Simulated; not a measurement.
# Property card for NbAg

NbAg:
Space group Fm-3m (No. 225); a = 5.381 Å, b = 5.381 Å, c = 5.381 Å, α = 90.00°, β = 90.00°, γ = 90.00°

| atom | site | symmetry | x | y | z |
|---|---|---|---|---|---|
| Ag | 4a | m-3m | 0.0000 | 0.0000 | 0.0000 |
| Nb | 4b | m-3m | 0.5000 | 0.5000 | 0.5000 |
(The calculation used a cell of 2 atoms; values per cell refer to that cell.)

Space group Fm-3m (No. 225), rock salt; conventional cell a = 5.381 Å, b = 5.381 Å, c = 5.381 Å, α = 90.00°, β = 90.00°, γ = 90.00°.

Method: the unnamed program at the PBEsol level (PAW). Geometry: relaxed at this level of theory. Other levels are named where they apply.

### Cell and energy

```
Property                                                      Value
-----------------------------------------------------  ------------
Volume per atom                                            19.48 Å³
Density                                                  8.56 g/cm³
Formation energy from the elements (no fitted shifts)  1.19 eV/atom
```

### Electronic structure

```
Property                                                                   Result
------------------------------------  -------------------------------------------
Electronic character                                            metallic (no gap)
Density of states at the Fermi level  1.5 states/eV per atom (mean over ±0.08 eV)
Gap with spin–orbit coupling                                      none (metallic)
```

### Mechanics

```
Property                                                               Result
-------------------------------------  --------------------------------------
Bulk modulus (Birch–Murnaghan fit)                                    135 GPa
Pressure derivative B′                                                    4.7
Elastic constants (relaxed ions, GPa)      C11 = 292, C12 = 56.4, C44 = -12.4
Mechanical stability                   unstable (C has a negative eigenvalue)
```

### Phonons

```
Item                                           Result
-----------------------------  ----------------------
Highest zone-centre frequency                175 cm⁻¹
Zone-centre stability          no imaginary mode at Γ
```

The start of the workflow was typed in or built on a structure type; neither database checked (COD, Materials Project) lists it. Whether it is the stable phase at ambient conditions was not checked. Symmetry was held in the PBEsol relaxation. The run is not spin-polarised. Its formation energy is positive at this level, so the cell may be metastable or incomplete. As this level gives no gap, shear constants depend on the k-mesh and smearing (Fermi–Dirac, 0.1 eV here). As this level gives no gap, phonon frequencies hold no LO–TO term and depend on the k-mesh and smearing (Fermi–Dirac, 0.1 eV here). The references are the lowest solids computed at this level, not always the standard phases. Spin–orbit coupling is left out wherever it is not named.

Potentials: the earlier of the program's two PAW sets. The files were generated under PBE; for other functionals the program regenerates the frozen cores, and for LDA and PBEsol the local potential too.
